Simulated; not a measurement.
What DFT gives for ScCu₂

```yaml
crystal:
  lattice:
    - [0.00000, 3.83960, 0.00000]
    - [6.23537, -1.91980, 0.00000]
    - [0.00000, 0.00000, -3.97452]
  atoms:
    - { symbol: Cu, position: [0.20000, 0.40000, 0.50000] }
    - { symbol: Cu, position: [0.80000, 0.60000, 0.50000] }
    - { symbol: Sc, position: [0.36000, 0.72000, 0.00000] }
    - { symbol: Sc, position: [0.64000, 0.28000, 0.00000] }
    - { symbol: Cu, position: [0.50000, 0.00000, 0.50000] }
    - { symbol: Cu, position: [0.00000, 0.00000, 0.00000] }
```

The numbers come from plane-wave PAW DFT: PBE, no spin polarisation, 420 eV, 8×8×8 Γ-centred k points, fermi-dirac occupations (width 0.1 eV). Nothing was relaxed.

Problem. Where is the largest force?

Solution. The largest is on Cu1 (and as large on other atoms): 1.46 eV/Å, components (-1.46, 0.00, 0.00). It makes 123° with the line to a nearest neighbour, Cu2 at 2.29 Å.

Problem. What happens at the Fermi level?

Solution. It is a metal, with about 5 states/eV a cell as the mean within 0.25 eV of the Fermi level, mostly Sc d (53 %) and Cu s (12 %).

Problem. Describe some of the short contacts.

Solution. Cu–Cu at 2.29 Å: least valence density 0.44 e/Å³ and ELF 0.23 there. Sc–Cu at 2.60 Å: least valence density 0.23 e/Å³ and ELF 0.14 there. These are pseudo-fields; inside the PAW spheres they differ from the all-electron ones.

Problem. Is it stable against the elements?

Solution. 0.07 eV an atom against the elements' usual phases (free molecules for gases, crystals otherwise, with no correction for O₂ or N₂), so at this geometry it isn't bound against them. Relaxing would lower it.

Problem. Which element gives electrons and which takes them?

Solution. Bader charges in e: Sc +1.42, Cu -0.77 to -0.58. In the mean Sc gives up most and Cu takes most.

Origin: a known structure type with other elements, at an estimated volume, so it need not be a known compound.

The run behind this (6 atoms in its input) took 2 min of wall time on one thread (processor not recorded). The program was a development build.
